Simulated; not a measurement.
CeBPd$_{3}$ (cubic perovskite, Pm-3m), DFT-PBEsol with PAW potentials, all energies at zero smearing, with the estimated change up to a 700 eV cutoff added, with one set of potentials and settings (totals compare only within such a set). Cell of 5 atoms (1 Ce, 3 Pd, 1 B): -27359.770 eV.

```json
[
 {"element": "Ce", "reference phase": "Fm-3m, 1 atoms in the cell", "E (eV/atom)": "-6484.8501"},
 {"element": "Pd", "reference phase": "Fm-3m, 1 atoms in the cell", "E (eV/atom)": "-6906.6520"},
 {"element": "B", "reference phase": "R-3m, 12 atoms in the cell", "E (eV/atom)": "-152.6698"}
]
```

Formation energy per atom, worked out: (-27359.770 − 1×(-6484.8501) − 3×(-6906.6520) − 1×(-152.6698))/5 = -0.459 eV/atom (-44 kJ per mol of atoms), at 0 K, without zero-point energy or fitted corrections.

The workflow started from an entry of the Crystallography Open Database (COD). Its standing as an ambient phase is unchecked. The PBEsol relaxation kept the symmetry of its start; whether a distortion lowers the energy is not shown. Magnetic state: ferromagnetic, the only order run, not a proven ground state. The 4f shell is in the valence, and the state reached may lie above the lowest one. No Hubbard U is applied. The references are the lowest solids computed at this level, not always the standard phases. Scalar-relativistic: spin–orbit coupling is off unless named, which matters more the heavier the elements.

Potentials: the later of the program's two PAW sets.
